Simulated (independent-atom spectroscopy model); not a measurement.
**X-ray reflectivity of LiNbO₃ / Rh / WO₃ / Nb₂O₅ / GaN**

Simulated: specular X-ray reflectivity by Parratt recursion with Névot-Croce roughness and Henke factors; no beam divergence or background; θ is the grazing angle of incidence, not 2θ. Photon energy 17479.3 eV; layers from the top.

| layer | density (g/cm³) | thickness (nm) | roughness of its top (nm) |
| --- | --- | --- | --- |
| LiNbO₃ | 4.12 | 3.18 | 0.21 |
| Rh | 12.27 | 3.35 | 0.32 |
| WO₃ | 6.15 | 49.1 | 0.16 |
| Nb₂O₅ | 4.33 | 4.76 | 0.49 |
| GaN | 6.15 | substrate | 0.44 |

| θ (°) | log₁₀ R |
| --- | --- |
| 0.06 | -0.01 |
| 0.07 | -0.01 |
| 0.08 | -0.01 |
| 0.09 | -0.01 |
| 0.1 | -0.01 |
| 0.11 | -0.01 |
| 0.12 | -0.02 |
| 0.13 | -0.02 |
| 0.14 | -0.03 |
| 0.15 | -0.07 |
| 0.16 | -0.17 |
| 0.17 | -0.28 |
| 0.18 | -0.31 |
| 0.19 | -0.47 |
| 0.2 | -0.49 |
| 0.21 | -0.58 |
| 0.22 | -0.77 |
| 0.23 | -0.71 |
| 0.24 | -0.92 |
| 0.25 | -1.04 |
| 0.26 | -0.98 |
| 0.27 | -1.22 |
| 0.28 | -1.36 |
| 0.29 | -1.28 |
| 0.3 | -1.48 |
| 0.31 | -1.70 |
| 0.32 | -1.60 |
| 0.33 | -1.69 |
| 0.34 | -1.96 |
| 0.35 | -1.93 |
| 0.36 | -1.90 |
| 0.37 | -2.07 |
| 0.38 | -2.16 |
| 0.39 | -2.09 |
| 0.4 | -2.15 |
| 0.41 | -2.25 |
| 0.42 | -2.23 |
| 0.43 | -2.25 |
| 0.44 | -2.33 |
| 0.45 | -2.32 |
| 0.46 | -2.35 |
| 0.47 | -2.45 |
| 0.48 | -2.45 |
| 0.49 | -2.45 |
| 0.5 | -2.60 |
| 0.51 | -2.67 |
| 0.52 | -2.60 |
| 0.53 | -2.72 |
| 0.54 | -2.96 |
| 0.55 | -2.88 |

The reflectivity stays below one half from 0.18° on. Away from its ends the grid shows 9 minima deeper than 0.02 in log₁₀ R, and log₁₀ R is -2.9 at 0.55°. Above the critical angle this step would barely resolve the fastest fringes.
